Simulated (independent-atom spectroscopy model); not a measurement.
## X-ray reflectivity of WSe₂ / SiO₂ / SiC

Simulated: specular X-ray reflectivity by Parratt recursion with Névot-Croce roughness and Henke factors; no beam divergence or background; θ is the grazing angle of incidence, not 2θ. Photon energy 8047.8 eV; layers from the top.

```tsv
layer	density (g/cm³)	thickness (nm)	roughness of its top (nm)
WSe₂	8.18	3.62	0.77
SiO₂	1.93	44.9	0.73
SiC	3.21	substrate	0.95
```

(θ (°), log₁₀ R): (0.070, -0.01), (0.090, -0.02), (0.110, -0.02), (0.130, -0.03), (0.150, -0.03), (0.170, -0.04), (0.190, -0.05), (0.210, -0.13), (0.230, -0.08), (0.250, -1.22), (0.270, -0.24), (0.290, -0.62), (0.310, -0.77), (0.330, -0.58), (0.350, -0.71), (0.370, -0.98), (0.390, -0.94), (0.410, -0.87), (0.430, -1.00), (0.450, -1.20), (0.470, -1.20), (0.490, -1.15), (0.510, -1.24), (0.530, -1.42), (0.550, -1.48), (0.570, -1.43), (0.590, -1.48), (0.610, -1.64), (0.630, -1.76), (0.650, -1.74), (0.670, -1.74), (0.690, -1.86), (0.710, -2.03), (0.730, -2.07), (0.750, -2.05), (0.770, -2.11), (0.790, -2.28), (0.810, -2.41), (0.830, -2.40), (0.850, -2.41)

The reflectivity stays below one half from 0.29° on. Away from its ends the grid shows 8 minima deeper than 0.02 in log₁₀ R, and log₁₀ R is -2.4 at 0.85°.
